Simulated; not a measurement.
HfSiO$_{4}$:
```yaml
crystal:
  lattice:
    - [-3.29168, 3.29168, 2.98348]
    - [3.29168, -3.29168, 2.98348]
    - [3.29168, 3.29168, -2.98348]
  atoms:
    - { symbol: Hf, position: [0.00000, 0.00000, 0.00000] }
    - { symbol: Hf, position: [0.75000, 0.25000, 0.50000] }
    - { symbol: Si, position: [0.25000, 0.75000, 0.50000] }
    - { symbol: Si, position: [0.50000, 0.50000, 0.00000] }
    - { symbol: O, position: [0.13331, 0.31810, 0.81522] }
    - { symbol: O, position: [0.06810, 0.75288, 0.68478] }
    - { symbol: O, position: [0.50288, 0.31810, 0.18478] }
    - { symbol: O, position: [0.06810, 0.38331, 0.31522] }
    - { symbol: O, position: [0.61669, 0.93190, 0.68478] }
    - { symbol: O, position: [0.68190, 0.86669, 0.18478] }
    - { symbol: O, position: [0.24712, 0.93190, 0.31522] }
    - { symbol: O, position: [0.68190, 0.49712, 0.81522] }
```

Relaxed with PBEsol. Special points in fractions of this cell's reciprocal vectors: Γ (0.000, 0.000, 0.000); X (0.000, 0.000, 0.500); M (-0.500, 0.500, 0.500); Z (0.455, 0.455, -0.455); Z0 (-0.455, 0.545, 0.455); P (0.250, 0.250, 0.250); N (0.000, 0.500, 0.000).

Task: List the band energies nearest the valence-band maximum at these points for PBEsol with spin–orbit coupling (plane waves, PAW).

Result: In eV from the valence-band maximum; about four levels below and three above (degenerate sets whole), none deeper than 8.9 eV; points with the same levels are listed once.

```
k                    below                          above
-  -----------------------  -----------------------------
Γ    -0.49 -0.49 0.00 0.00  5.77 5.77 6.01 6.01 6.01 6.01
X  -0.59 -0.59 -0.59 -0.59            5.38 5.38 5.38 5.38
M  -0.85 -0.85 -0.85 -0.85            6.18 6.18 6.18 6.18
Z  -0.81 -0.81 -0.80 -0.80            6.12 6.12 6.21 6.21
P  -0.49 -0.49 -0.49 -0.49            5.37 5.37 5.40 5.40
N  -0.25 -0.25 -0.19 -0.19            5.65 5.65 5.79 5.79
```

Space group I4_1/amd. The cell was relaxed with PBEsol under the symmetry of its start. No spin polarisation was allowed.

Potentials: the earlier of the program's two PAW sets. The files were generated under PBE; for other functionals the program regenerates the frozen cores, and for LDA and PBEsol the local potential too.
